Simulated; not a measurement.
ZrTiB4:
```
CELL_PARAMETERS angstrom
      3.09070     0.00000     0.00000
      0.00000     3.36755     0.00000
      0.00000     0.00000     5.35009
ATOMIC_POSITIONS crystal
  Ti 0.00000 0.00000 0.00000
  B  0.50000 0.50000 0.16136
  B  0.00000 0.50000 0.32611
  Zr 0.50000 0.00000 0.50000
  B  0.00000 0.50000 0.67389
  B  0.50000 0.50000 0.83864
```

This is the PBEsol-relaxed structure.

All from PBEsol in a plane-wave PAW code, unless another level is named. Estimate the electronic character.

metallic (no gap).

Next, the density of states at the Fermi level?

0.10 states/eV per atom (mean over ±0.08 eV).

Predict the formation energy from the elements (no fitted shifts).

-1.06 eV/atom.

What about the gap with spin–orbit coupling?

none (metallic).

Space group Pmmm. The start of the workflow was typed in or built on a structure type; neither database checked (COD, Materials Project) lists it. Its standing as an ambient phase is unchecked. Symmetry was held in the PBEsol relaxation; whether a distortion lowers the energy is not shown. The run is not spin-polarised. The references are the lowest solids computed at this level, not always the standard phases. Scalar-relativistic: spin–orbit coupling is off unless named, which matters more the heavier the elements.

Potentials: the earlier of the program's two PAW sets. The files were generated under PBE; for other functionals the program regenerates the frozen cores, and for LDA and PBEsol the local potential too.
